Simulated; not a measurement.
YSi₂Ru₂: computed property card

YSi2Ru2:
```
CELL_PARAMETERS angstrom
     -2.08935     2.08935     4.79547
      2.08935    -2.08935     4.79547
      2.08935     2.08935    -4.79547
ATOMIC_POSITIONS crystal
  Y  0.00000 0.00000 0.00000
  Si 0.36822 0.36822 0.00000
  Si 0.63178 0.63178 0.00000
  Ru 0.25000 0.75000 0.50000
  Ru 0.75000 0.25000 0.50000
```

Space group I4/mmm (No. 139); conventional cell a = b = 4.179 Å, c = 9.591 Å, α = β = γ = 90.00°.

Method: the unnamed program at the PBE level (PAW). Geometry: relaxed at this level of theory. Other levels are named where they apply.

**Cell and energy**

```yaml
volume_per_atom: 16.75 Å³
density: 6.89 g/cm³
Formation energy from the elements (no fitted shifts): -0.90 eV/atom
```

**Electronic structure**

```yaml
electronic_character: metallic (no gap)
Density of states at the Fermi level: 0.47 states/eV per atom (mean over ±0.08 eV)
```

The first step of the workflow began from a Materials Project structure, measured or hypothetical; the Crystallography Open Database files this formula in space group No. 139, but the cells were not matched. Whether it is the stable phase at ambient conditions was not checked. The cell was relaxed with PBE under the symmetry of its start; its stability against distortions is not shown here. The run is not spin-polarised. The references are the lowest solids computed at this level, not always the standard phases. Spin–orbit coupling is left out wherever it is not named.

Potentials: the later of the program's two PAW sets.
